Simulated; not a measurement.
AlP (zinc blende)

```yaml
crystal:
  lattice:
    - [0.00000, 2.73927, 2.73927]
    - [2.73927, 0.00000, 2.73927]
    - [2.73927, 2.73927, 0.00000]
  atoms:
    - { symbol: P, position: [0.75000, 0.75000, 0.75000] }
    - { symbol: Al, position: [0.00000, 0.00000, 0.00000] }
```

Grid over V/V₀ and (c/a)/(c/a)₀, subscript 0 meaning the relaxed cell; the conventional c axis lies along z; no internal relaxation.

Level of theory: r2SCAN (plane waves to 500 eV, PAW, scalar-relativistic). k mesh 10×10×10 (Γ-centred), Fermi-Dirac smearing 0.05 eV. Compression counts positive. AlP was relaxed with its symmetry unable to fall.

At one point of the scan the stress tensor (GPa) is:

```
   3.78     0.00     0.00
   0.00     3.78     0.00
   0.00     0.00    -2.51
```

Question: Which point is it?
A) V/V₀ = 0.980, (c/a)/(c/a)₀ = 1.040
B) V/V₀ = 0.980, (c/a)/(c/a)₀ = 1.080
C) V/V₀ = 0.960, (c/a)/(c/a)₀ = 1.000
D) V/V₀ = 0.980, (c/a)/(c/a)₀ = 1.000

Answer: B, V/V₀ = 0.980, (c/a)/(c/a)₀ = 1.080

(Under strain, the slope of the energy per volume gives the stress and its curvature an elastic modulus.)
